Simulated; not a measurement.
**Profile along the Al–Al line in ZrAl3 (Cu3Au type)**

ZrAl₃ (Cu3Au type)

```yaml
crystal:
  lattice:
    - [4.07136, 0.00000, 0.00000]
    - [0.00000, 4.07136, 0.00000]
    - [0.00000, 0.00000, 4.07136]
  atoms:
    - { symbol: Zr, position: [0.00000, 0.00000, 0.00000] }
    - { symbol: Al, position: [0.00000, 0.50000, 0.50000] }
    - { symbol: Al, position: [0.50000, 0.00000, 0.50000] }
    - { symbol: Al, position: [0.50000, 0.50000, 0.00000] }
```

Fields along a shortest Al–Al line of a {100} plane (2.88 Å), from Al to Al, interpolated on the slice's grid (step about 0.2 Å). Computed with PBEsol (plane waves to 420 eV, PAW, scalar-relativistic). k mesh 12×12×12. These are valence fields of a PAW run, semicore shells included where kept as valence: close to a nucleus they are smooth pseudo fields. This structure of ZrAl3 comes from the Materials Project and wasn't matched to a measured cell, so whether it has been observed is unchecked; the measured ambient cells at hand have space group No. 139. ZrAl3 is run without spin polarisation. ZrAl3 was relaxed with its symmetry unable to fall.

```csv
distance from Al (Å),valence electron density (e/Å³),electron localisation function
0.00,0.06,x
0.14,0.06,x
0.29,0.07,x
0.43,0.09,x
0.58,0.12,0.08
0.72,0.17,0.31
0.86,0.21,0.53
1.01,0.22,0.64
1.15,0.22,0.66
1.30,0.21,0.66
1.44,0.21,0.66
1.58,0.21,0.66
1.73,0.22,0.66
1.87,0.22,0.64
2.02,0.21,0.53
2.16,0.17,0.31
2.30,0.12,0.08
2.45,0.09,x
2.59,0.07,x
2.74,0.06,x
2.88,0.06,x
```

x: too close to a nucleus for the ELF to mean much.

Density on the Al–Al line (2.88 Å) at its midpoint: 0.21 e/Å³. ELF at that point: 0.66. ELF maximum in the middle third of the Al–Al line: 0.66, on a flat stretch from about 1.15 to 1.73 Å that includes the midpoint.
